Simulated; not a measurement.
BN:
```
BN
1.0
    2.16371     1.24926     0.00000
   -2.16371     1.24926     0.00000
   -1.44945     0.00000     3.29010
B N
1 1
Direct
  0.00279   0.99721   0.99378
  0.33587   0.66413   0.99303
```

Relaxed with r²SCAN+D4. Independent-particle spectrum: no excitons, no local fields, no scissors shift; 0.1 eV broadening; ε₁ of the summed bands alone.

Tabulate the dielectric function from r²SCAN+D4 (plane waves, PAW).



```csv
E (eV),ε₁ xx,ε₂ xx,ε₁ yy,ε₂ yy,ε₁ zz,ε₂ zz
0.0,4.38,0.00,4.38,0.00,2.71,0.00
0.5,4.39,0.00,4.39,0.00,2.71,0.00
1.0,4.43,0.00,4.43,0.00,2.73,0.00
1.5,4.51,0.00,4.51,0.00,2.75,0.00
2.0,4.62,0.00,4.62,0.00,2.77,0.00
2.5,4.78,0.00,4.78,0.00,2.81,0.00
3.0,5.00,0.00,5.00,0.00,2.86,0.00
3.5,5.33,0.00,5.33,0.00,2.93,0.00
4.0,5.83,0.00,5.83,0.00,3.02,0.00
4.5,6.68,0.00,6.68,0.00,3.16,0.00
5.0,8.58,0.00,8.57,0.00,3.40,0.00
5.5,11.28,6.65,11.28,6.63,3.79,0.53
6.0,8.12,11.48,8.21,11.42,3.68,1.22
6.5,0.16,11.52,0.07,11.61,3.09,1.37
7.0,-1.78,5.07,-1.78,5.07,2.79,0.71
7.5,-0.91,3.13,-0.91,3.13,3.02,0.51
8.0,-0.24,2.13,-0.24,2.13,3.28,0.42
8.5,0.31,1.53,0.31,1.54,3.63,0.38
9.0,0.78,1.16,0.78,1.16,4.14,0.37
9.5,1.18,0.91,1.18,0.91,5.09,0.41
10.0,1.56,0.74,1.56,0.74,8.10,2.31
10.5,1.90,0.65,1.90,0.65,4.03,7.81
11.0,2.28,0.56,2.28,0.56,1.53,5.04
11.5,2.68,0.59,2.68,0.59,1.01,3.92
12.0,2.99,0.53,2.99,0.53,1.09,3.24
```

From ε at 6.8 eV (xx: -2.25 + 6.61i), find n, k, the normal reflectivity and the absorption coefficient.

n = 1.54, k = 2.149, R = 44 %, α = 2kE/ħc = 1500000 cm⁻¹.

With all bands, ε∞ without local fields is 4.45 (xx), 4.45 (yy), 2.89 (zz).

Space group Cm. The first step of the workflow began from a Materials Project structure, measured or hypothetical; the Crystallography Open Database copy checked does not list it. It is not the phase usual at ambient conditions (hexagonal BN, space group No. 194). The cell lies within 0.08 Å of space group R3m, so the lower symmetry may be a remainder of the relaxation. The r²SCAN+D4 relaxation kept the symmetry of its start; its stability against distortions is not shown here.

Potentials: the later of the program's two PAW sets.
